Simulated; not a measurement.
Ba (bcc (W type)), relaxed with LDA (plane waves, PAW): a = b = c = 4.7512 Å, α = β = γ = 90.00°.

* **B₀ by P(V) fit (GPa)**: 10.3
* **K_Hill (GPa)**: 10.2
* **G_Hill (GPa)**: 6.7
* **Θ_D (K)**: 110

Task: The same phase is relaxed and computed with PBE in the same code. What are the cell and these values now?

Result: a = b = c = 5.020 Å, α = β = γ = 90.00°.

B₀ by P(V) fit (GPa): 8.5
K_Hill (GPa): 8.7
G_Hill (GPa): 5.6
Θ_D (K): 103

Relaxed far from the usual cell of the phase: Ba, bcc (W type) with LDA. All cells were relaxed under the symmetry of their starts (and spin orders); stability against distortions was not tested throughout. Spin–orbit coupling is left out wherever it is not named.

Potentials: the later of the program's two PAW sets.

The program is a plane-wave DFT code.
